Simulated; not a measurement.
MgZnO₂:
```
CELL_PARAMETERS angstrom
      3.22429     0.00000     0.00000
     -1.61214     2.79231     0.00000
      0.00000     0.00000     5.05807
ATOMIC_POSITIONS crystal
  Mg 0.33333 0.66667 0.49629
  Zn 0.66667 0.33333 0.00247
  O  0.33333 0.66667 0.88497
  O  0.66667 0.33333 0.38826
```

x, y and z are the axes in which the lattice vectors are written.

Give the high-frequency dielectric tensor and the Born effective charge tensors of the independent atoms from DFPT, the unnamed program at the LDA level (PAW).


ε∞:
```
3.77  0.00  0.00
0.00  3.77  0.00
0.00  0.00  3.73
```
Z* of atom 1 (Mg), rows: field, columns: displacement, in e:
```
1.78  0.00  0.00
0.00  1.78  0.00
0.00  0.00  2.03
```
Z* of atom 2 (Zn), rows: field, columns: displacement, in e:
```
2.07  0.00  0.00
0.00  2.07  0.00
0.00  0.00  1.89
```
Z* of atom 3 (O), rows: field, columns: displacement, in e:
```
-2.15   0.00   0.00
 0.00  -2.15   0.00
 0.00   0.00  -1.80
```
Z* of atom 4 (O), rows: field, columns: displacement, in e:
```
-1.70   0.00   0.00
 0.00  -1.70   0.00
 0.00   0.00  -2.12
```


Space group P3m1. The first step of the workflow began from a Materials Project structure, measured or hypothetical; the Crystallography Open Database copy checked does not list it. With Mg and Zn taken as one species the cell has the higher symmetry P6_3mc, so it may be an ordered model of a mixed-site phase. Its standing as an ambient phase is unchecked. The cell was relaxed with LDA under the symmetry of its start; phonons on a q-mesh show no instability.

Potentials: the later of the program's two PAW sets.
